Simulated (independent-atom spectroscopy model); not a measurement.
## X-ray reflectivity of TiO₂ / GaN

Simulated: specular X-ray reflectivity by Parratt recursion with Névot-Croce roughness and Henke factors; no beam divergence or background; θ is the grazing angle of incidence, not 2θ. Photon energy 17479.3 eV; layers from the top.

```csv
layer,density (g/cm³),thickness (nm),roughness of its top (nm)
TiO₂,3.75,11.5,0.55
GaN,6.15,substrate,0.71
```

```tsv
θ (°)	log₁₀ R
0.09	-0.01
0.13	-0.04
0.17	-1.45
0.21	-1.44
0.25	-2.05
0.29	-3.42
0.33	-2.90
0.37	-2.80
0.41	-3.18
0.45	-4.09
0.49	-3.95
0.53	-3.71
0.57	-3.94
0.61	-4.57
0.65	-4.85
0.69	-4.55
0.73	-4.64
0.77	-5.08
0.81	-5.56
0.85	-5.37
0.89	-5.36
0.93	-5.65
0.97	-6.11
1.01	-6.17
1.05	-6.12
1.09	-6.30
1.13	-6.67
1.17	-6.90
1.21	-6.91
1.25	-7.02
1.29	-7.31
1.33	-7.59
1.37	-7.70
1.41	-7.81
1.45	-8.03
1.49	-8.31
1.53	-8.50
1.57	-8.63
1.61	-8.82
```

The reflectivity stays below one half from 0.17° on. Away from its ends the grid shows 5 minima deeper than 0.02 in log₁₀ R, and log₁₀ R is -8.8 at 1.61°.
